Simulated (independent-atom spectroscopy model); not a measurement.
**X-ray reflectivity of CuO / SrTiO₃**

Calculated: specular X-ray reflectivity by Parratt recursion with Névot-Croce roughness and Henke factors; no beam divergence or background; θ is the grazing angle of incidence, not 2θ. Photon energy 8047.8 eV; layers from the top.

```
 layer  density (g/cm³)  thickness (nm)  roughness of its top (nm)
   CuO             6.28            3.04                        0.6
SrTiO₃             5.12       substrate                       0.47
```

(θ (°), log₁₀ R): (0.100, -0.01), (0.150, -0.01), (0.200, -0.02), (0.250, -0.03), (0.300, -0.09), (0.350, -0.73), (0.400, -1.12), (0.450, -1.40), (0.500, -1.63), (0.550, -1.83), (0.600, -2.01), (0.650, -2.17), (0.700, -2.33), (0.750, -2.49), (0.800, -2.64), (0.850, -2.78), (0.900, -2.93), (0.950, -3.08), (1.000, -3.23), (1.050, -3.38), (1.100, -3.54), (1.150, -3.69), (1.200, -3.84), (1.250, -4.00), (1.300, -4.15), (1.350, -4.29), (1.400, -4.43), (1.450, -4.55), (1.500, -4.65), (1.550, -4.75), (1.600, -4.82), (1.650, -4.89), (1.700, -4.95), (1.750, -5.01), (1.800, -5.07), (1.850, -5.13), (1.900, -5.20), (1.950, -5.26), (2.000, -5.34), (2.050, -5.42), (2.100, -5.51), (2.150, -5.61), (2.200, -5.71), (2.250, -5.82), (2.300, -5.94), (2.350, -6.07), (2.400, -6.21), (2.450, -6.36), (2.500, -6.52), (2.550, -6.69)

The reflectivity stays below one half from 0.35° on. Away from its ends the grid shows no minima deeper than 0.02 in log₁₀ R, and log₁₀ R is -6.7 at 2.55°.
